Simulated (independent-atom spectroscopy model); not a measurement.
## X-ray reflectivity of Au / Sn / BN / GaAs

Simulated: specular X-ray reflectivity by Parratt recursion with Névot-Croce roughness and Henke factors; no beam divergence or background; θ is the grazing angle of incidence, not 2θ. Photon energy 8047.8 eV; layers from the top.

```
layer  density (g/cm³)  thickness (nm)  roughness of its top (nm)
   Au            19.26            5.22                       0.51
   Sn             6.81             2.6                       0.72
   BN             1.95            44.6                       0.48
 GaAs             5.32       substrate                        0.4
```

(θ (°), log₁₀ R): (0.070, -0.01), (0.090, -0.02), (0.110, -0.02), (0.130, -0.02), (0.150, -0.03), (0.170, -0.03), (0.190, -0.04), (0.210, -0.04), (0.230, -0.05), (0.250, -0.06), (0.270, -0.05), (0.290, -0.07), (0.310, -0.10), (0.330, -0.09), (0.350, -0.11), (0.370, -0.15), (0.390, -0.14), (0.410, -0.15), (0.430, -0.19), (0.450, -0.23), (0.470, -0.24), (0.490, -0.26), (0.510, -0.32), (0.530, -0.39), (0.550, -0.40), (0.570, -0.44), (0.590, -0.54), (0.610, -0.64), (0.630, -0.67), (0.650, -0.72), (0.670, -0.87), (0.690, -1.01), (0.710, -1.05), (0.730, -1.11), (0.750, -1.29), (0.770, -1.48), (0.790, -1.50), (0.810, -1.54), (0.830, -1.76), (0.850, -1.97), (0.870, -1.93), (0.890, -1.95), (0.910, -2.18), (0.930, -2.40), (0.950, -2.27), (0.970, -2.27), (0.990, -2.52), (1.010, -2.73), (1.030, -2.54), (1.050, -2.52)

The reflectivity stays below one half from 0.51° on. Away from its ends the grid shows 3 minima deeper than 0.02 in log₁₀ R, and log₁₀ R is -2.5 at 1.05°.
